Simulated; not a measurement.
# Does relaxation matter for the field gradients of TlCl with a Tl vacancy?

Start: a supercell of TlCl (CsCl type, Pm-3m) built from a structure deposited in the COD (the entry's cell lengths or inner coordinates differ somewhat from later room-temperature determinations), with all atoms left at the host's positions.

```cif
data_Tl15Cl16
_symmetry_space_group_name_H-M 'Fm-3m'
_symmetry_Int_Tables_number 225
_cell_length_a 15.3360
_cell_length_b 15.3360
_cell_length_c 15.3360
_cell_angle_alpha 90.000
_cell_angle_beta 90.000
_cell_angle_gamma 90.000
loop_
_atom_site_label
_atom_site_type_symbol
_atom_site_symmetry_multiplicity
_atom_site_Wyckoff_symbol
_atom_site_fract_x
_atom_site_fract_y
_atom_site_fract_z
Tl1 Tl 24 d 0.0000 0.2500 0.2500
Tl4 Tl 8 c 0.2500 0.2500 0.2500
Tl7 Tl 24 e 0.2500 0.5000 0.5000
Tl11 Tl 4 b 0.5000 0.5000 0.5000
Cl16 Cl 32 f 0.1250 0.1250 0.1250
Cl20 Cl 32 f 0.3750 0.3750 0.3750
```

One atom of each set is listed; the run and its k-mesh use a cell of 31 atoms with edges of 10.84, 10.84, 10.84 Å.

Level of theory: DFT, PBE, plane waves and PAW, scalar-relativistic, 420 eV cutoff, Γ-centred 2×2×2 k-points, Fermi–Dirac smearing 0.01 eV, cell charge -1.

The largest force at the start is 0.35 eV/Å. Relaxing the ions at fixed cell moves them by 0.225 Å at most (atom 10, Tl) and 0.100 Å rms.

| site | moved (Å) | first shell before | first shell after | V_zz before (10²¹ V/m²) | η before |
| --- | --- | --- | --- | --- | --- |
| Tl1 | 0.000 | 8 Cl at 3.32 Å | 8 Cl at 3.31–3.32 Å | 1.50 | 0.68 |
| Tl7 | 0.225 | 8 Cl at 3.32 Å | 8 Cl at 3.21–3.46 Å; also 4 Tl at 3.84 Å | -0.35 | 0.00 |
| Cl16 | 0.032 | 7 Tl at 3.32 Å | 7 Tl at 3.21–3.31 Å | -2.36 | 0.00 |
| Cl20 | 0.011 | 8 Tl at 3.32 Å | 8 Tl at 3.31–3.46 Å | 0.15 | 0.00 |

(1) What are V_zz and η after the relaxation?

## Answers

(1) 

```json
{"site": "Tl1", "V_zz after": "1.17", "η after": "0.31", "change of V_zz": "–"}
{"site": "Tl7", "V_zz after": "0.82", "η after": "0.00", "change of V_zz": "+1.17"}
{"site": "Cl16", "V_zz after": "-1.89", "η after": "0.00", "change of V_zz": "+0.47"}
{"site": "Cl20", "V_zz after": "0.011", "η after": "0.00", "change of V_zz": "-0.14"}
```

The largest change of V_zz along a kept axis is on Tl7, from -0.35 to 0.82. The whole tensor moves most on Tl1, by 2.43 along its most changed direction. In per cent, |V_zz| changes by -20 on Cl (all sites that start above 0.5, bar those whose gradient vanishes or changes sign or whose main axis turns by over 40°). V_zz changes sign on Tl7 (same axis). On Tl1 the largest principal value lies along another axis in the second run, so the two V_zz can't be compared directly. Sites without a gradient aren't listed.

The defect repeats with the cell of 31 atoms, so it feels its images: sites between two images don't show the values beside a lone defect, and zeros or small values of η there can come from the images' arrangement. A uniform background compensates the cell's charge. Spin–orbit coupling is left out, which by the program's warning shifts gradients at and beside heavy atoms such as Tl by some per cent, and by up to a factor of two.
Before: The neighbours have not yet relaxed around the defect (largest force 0.35 eV/Å), so a real crystal will differ.

Of two timed runs behind this (inputs of 31 atoms), the shorter took 62 s of wall time and the longer 2.7 min, on one thread of Arm Neoverse V1. Launch command: `dft run input.yaml --threads 1 --pin off --max-ram 3072MiB --backend cpu --events-out ev --progress --plain --runs-dir out`. The machines were shared, and the program was a development build.
